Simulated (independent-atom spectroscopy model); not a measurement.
Model calculation of the refractive index n = 1 − δ + i β from Henke atomic scattering factors, independent atoms; the tables cover 30 eV to 30 keV.

The intended calculation: Ce₂B₆Rh₉, density 9.037 g/cm³, photon energy 6403.8 eV.

Q: This was typed. What does the program do?

```yaml
formula: Ce2B6Rh9
density: 9.037   # g/cm3
photon_energy: 6.4038   # eV
```

A: It refuses the input: photon energy outside the tables. The energy was typed in keV where eV is read. The sound input gives δ = 3.857e-05 and β = 5.288e-06.
